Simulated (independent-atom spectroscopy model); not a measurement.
Calculated for a thin film: kinematic factor at the mean atomic weight, Rutherford cross section in the laboratory frame with L'Ecuyer screening, area = atoms × cross section. Energy loss, isotope splitting and nuclear resonances are left out, resolution is ideal, and atoms about as light as the ion give no peak. Conditions: 2 MeV ⁴He ions, scattering angle 170°.

Task: Which composition gives this spectrum?

```tsv
energy (keV)	relative intensity
1680	77.5
1845	100.0
```

In this model the signal per atom, relative to the largest, is 0.258 for the peak at 1680, 1.00 for the peak at 1845.

A. Zr₂Au
B. ZrAu₂
C. ZrAu₃
D. Zr₃Au

Result: D. Assignments: 1680 Zr, 1845 Au. Intensity over signal per atom gives Zr 77.5/0.258 ≈ 300, Au 100.0/1.00 ≈ 100, in the ratio 3 : 1.
